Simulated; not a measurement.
## How far is this SiSn2Ge3 from the hull?

All numbers below come from an electronic-structure code, DFT PBE, scalar-relativistic, plane waves, PAW. All cells share a 420 eV cutoff and Γ-centred k meshes spaced at most about 0.3 Å⁻¹ (about 0.25 or finer for metals, 2π included). No spin polarisation.

Formation energies are uncorrected and refer to the elements' standard structures at the same level. The references include grey tin.

Temperature and zero-point effects are left out.

The competitors are the elements and 11 reference phases of this chemical system (from databases or known types, among them Si2SnGe, Si3Sn, Si7Ge, Si7Sn, SiGe, SiGe2, SiSnGe2, Sn2Ge), relaxed at the same level; other known phases may be missing.

The candidate was reached from: Li3LaBi2 type (P-3m1), changed on relaxing.

```cif
data_structure
_symmetry_space_group_name_H-M 'P6/mmm'
_symmetry_Int_Tables_number 191
_cell_length_a 5.2083
_cell_length_b 5.2083
_cell_length_c 5.5894
_cell_angle_alpha 90.000
_cell_angle_beta 90.000
_cell_angle_gamma 120.000
_cell_volume 131.30
loop_
_atom_site_label
_atom_site_type_symbol
_atom_site_symmetry_multiplicity
_atom_site_Wyckoff_symbol
_atom_site_fract_x
_atom_site_fract_y
_atom_site_fract_z
_atom_site_occupancy
Si1 Si 1 a 0.00000 0.00000 0.00000 1
Sn1 Sn 2 c 0.33333 0.66667 0.00000 1
Ge1 Ge 2 d 0.33333 0.66667 0.50000 1
Ge2 Ge 1 b 0.00000 0.00000 0.50000 1
```

**Question.** Into what would it decompose?

**Answer.** Its formation energy is 0.308 eV/atom. The lowest competing mixture at this composition is this:

```json
{"phase": "Si", "space group": "-", "source": "element", "share of atoms": "0.1667", "ΔE_f (eV/atom)": "-0.0007"}
{"phase": "Sn", "space group": "-", "source": "element", "share of atoms": "0.3333", "ΔE_f (eV/atom)": "0.000"}
{"phase": "Ge", "space group": "-", "source": "element", "share of atoms": "0.5000", "ΔE_f (eV/atom)": "-0.0032"}
```

The lowest database cells of Si (-0.0007) and Ge (-0.0032) lie slightly below the reference, hence the non-zero entries.

The mixture lies at -0.002 eV/atom, and the candidate lies 0.31 eV/atom above it. The candidate matches no cell in the subsets of the Crystallography Open Database and the Materials Project at hand. The margin is far too high for a likely synthesis.
